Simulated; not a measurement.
An unnamed-code run. Input:

Unnamed-code input:
```yaml
crystal:
  lattice:
    - [0.0, 2.3670140094, 2.3670140094]
    - [2.3670140094, 0.0, 2.3670140094]
    - [2.3670140094, 2.3670140094, 0.0]
  atoms:
    - { symbol: Ce, position: [0.0, 0.0, 0.0] }
kpoints:
  mp_grid: { grid: [15, 15, 15] }
basis: { xc_grid: 2 }
hamiltonian:
  xc: pbe
  pseudopotentials: { paw: { folder: ./paw }, kind: paw }
scf:
  occupations: { method: gaussian, width: 0.1 }
relax:
  f_tol: 0.002
  max_steps: 60
  cell: { stress_tol: 0.008 }
output: { eigenvalues: true }
```

Output (shortened):

```
Relaxation: its limit of steps is 60 (relax.max_steps)
Pseudopotentials: kind: paw
Pseudopotential: Ce, paw, valence charge 12
Functional definition: PBE
Crystal: 1 atoms, lattice volume = 26.524 Å³
Basis set: ecut = 420 eV, 531 PW (Γ), exchange–correlation on 48×48×48 points (8 copies of the dense FFT grid, shifted against one another)
Bands: 16, of which v1, the nominal top of the filled ones, is band 6 counted from 1 (5 counted from 0)
Symmetry: 48 space group operations
Space group: Fm-3m (ITA 225), of the structure as read, at distance tolerance 3.0e-5 Å
k-points: 120 of 3375
Initial density: superposition of atomic densities (chi_scale 0.1, normalization cell)
Initial wavefunctions: pseudopotential atomic-orbital guess
Eigensolver: davidson
Functional: x = pbe(κ = 0.804, μ = 0.2195149727645171), c = pbe(β = 0.06672455060314922)
all-band conjugate gradients solve this SCF's bands
SCF 1 converged in 8 iterations: F = -6575.820442 eV  dr2 = 1.20e-10
relax step   1: F+E_penalty+E_count = -6575.82044213 eV  Δ(F+E_penalty+E_count) = +0.000e0 eV  max|allowed force component| = 0.000e0 eV/Å  Δτ_max = 0.0000 Å  P = -0.065 GPa  Ω = 26.524 Å³  (8 SCF iters, dr2 threshold 1.00e-7 eV, accepted)
density extrapolation: transplant  |δρ|_rms = 2.237e-2 e/Å³  SAD shift = 7.827e-4 e/Å³
Crystal: 1 atoms, lattice volume = 26.486 Å³
Initial density: handed on by an earlier stage of this run
Initial wavefunctions: those handed on with the density
SCF 2 converged in 6 iterations: F = -6575.820452 eV  dr2 = 1.35e-13
relax step   2: F+E_penalty+E_count = -6575.82045223 eV  Δ(F+E_penalty+E_count) = -1.011e-5 eV  max|allowed force component| = 0.000e0 eV/Å  Δτ_max = 0.0000 Å  P = -0.012 GPa  Ω = 26.486 Å³  energy of the carried Pulay correction = +1.143e-6 eV  (6 SCF iters, …
density extrapolation: transplant  |δρ|_rms = 2.243e-2 e/Å³  SAD shift = 1.696e-4 e/Å³
Crystal: 1 atoms, lattice volume = 26.478 Å³
SCF 3 converged in 6 iterations: F = -6575.820453 eV  dr2 = 6.43e-15
relax step   3: F+E_penalty+E_count = -6575.82045277 eV  Δ(F+E_penalty+E_count) = -5.395e-7 eV  max|allowed force component| = 0.000e0 eV/Å  Δτ_max = 0.0000 Å  P = +0.000 GPa  Ω = 26.478 Å³  energy of the carried Pulay correction = +1.390e-6 eV  (6 SCF iters, …
Crystal: 1 atoms, lattice volume = 26.478 Å³
Initial wavefunctions: pseudopotential atomic-orbital guess (no wavefunctions were taken with the density)
SCF 4 converged in 9 iterations: F = -6575.820451 eV  dr2 = 0.0
relax step   4: F+E_penalty+E_count = -6575.82045133 eV  Δ(F+E_penalty+E_count) = +1.445e-6 eV  max|allowed force component| = 0.000e0 eV/Å  Δτ_max = 0.0000 Å  P = +0.000 GPa  Ω = 26.478 Å³  stress off target by 1.52e-4 GPa  SCF on the basis re-selected at …
SCF converged after 9 iterations
Stability not checked: this state was not tested for a lower state beside it, because too few of the mixer's solves of this state at the end of the SCF gave a …
Free energy (F): -6575.820451 eV
Harris-Foulkes:  -6575.820451 eV  (|F-HF|=1.82e-12)
Internal energy: -6575.810275 eV  (E = F + TS)
E sigma→0 (E₀):  -6575.815363 eV
Entropy (-TS):   -0.010176 eV (-10.176 meV/atom)
Fermi energy:    15.831443 eV
--- Per-component energies (eV) ---
  E_band       = 14.631362
  E_kinetic    = 236.194453
  E_local      = -311.571793  (includes V_loc(G=0)·N_el)
  E_nonlocal   = 110.777404
  E_hartree    = 119.006585
  E_xc         = -145.690265
  E_vxc        = -170.990924  (∫ρ·V_xc dr)
  E_paw        = -5579.843851  (= ΣΔE_a)
  E_vpaw       = -87.790949  (= ΣTr[D̂ρ^β])
  E_aug_tail   = 0.000000  (compensation charges beyond the density's cutoff)
  E_ewald      = -1004.682809
  E_smearing   = -0.010176  (= −TS)
  E_closure    = 0.000000  (closes the sum)
  Σ components = -6575.820451   (vs F -6575.820451, Δ=0.00e0)
--- Forces (eV/Å), atoms counted from 1 ---
  atom   1  Ce     0.00000000     0.00000000     0.00000000
  max |Σ_I F_I| component: 0.0 eV/Å
--- Stress (GPa, compression-positive) ---
        0.000152       0.000000       0.000000
        0.000000       0.000152       0.000000
        0.000000       0.000000       0.000152
  P = ⅓ Tr σ = 0.0002 GPa (0.002 kbar)
  The stress holds the Pulay correction. Without it, at fixed plane waves, as pw.x and ABINIT print it: P = -0.0048 GPa
  The stress includes an estimate of the error left by incomplete SCF convergence (largest component 0.0000 GPa).
--- Band table (eV; the first three rows and the last of 120) ---
  k-point 0: bands = ["-18.9197", "-0.0830", "-0.0830", "-0.0830", "12.9589", "15.6229", "16.2139", "16.2139", "16.2139", "16.9733", "16.9733", "16.9733", "17.5444", "17.5444", "17.5444", "20.9562"]
  k-point 1: bands = ["-18.8984", "-0.2331", "-0.0994", "-0.0994", "13.1613", "15.5677", "16.1963", "16.2213", "16.2213", "16.8521", "16.8521", "16.9743", "17.5453", "17.7410", "17.7410", "20.8716"]
  k-point 2: bands = ["-18.8377", "-0.6387", "-0.1455", "-0.1455", "13.6678", "15.4691", "16.1453", "16.2439", "16.2439", "16.6772", "16.6772", "16.9771", "17.5755", "18.0806", "18.0806", "20.7272"]
  k-point 119: bands = ["-18.2184", "-2.0638", "-1.9419", "-1.1702", "14.6107", "15.7822", "15.9980", "16.0696", "16.5009", "16.5268", "16.7270", "16.8675", "17.3459", "17.8797", "20.2196", "24.4863"]
  band table: 16 of 16 bands, residual norms ≤ 1.0e-3 eV
--- Relaxed structure (3 steps of the walk, 3 accepted, 1 SCFs on fresh bases) ---
  F+E_penalty+E_count = -6575.82045133 eV   max|allowed force component| = 0.000e0 eV/Å   (the final SCF, on the basis selected at the relaxed cell)
to start a new deck from the relaxed geometry:
  cell:  # Å, volume = 26.4780 Å³
    - [0.0, 2.365656069258635, 2.365656069258635]
    - [2.365656069258635, 0.0, 2.365656069258635]
    - [2.365656069258635, 2.365656069258635, 0.0]
  atoms:
    - { symbol: Ce, position: [0.0, 0.0, 0.0] }
```

Cost: very roughly 14 core-seconds on shared cores.

Symmetry was held in the PBE relaxation. The run is not spin-polarised. The 4f shell is in the valence. No Hubbard U is applied. Spin–orbit coupling is left out wherever it is not named.

Potentials: the earlier of the program's two PAW sets.

The unnamed code is a plane-wave DFT program.
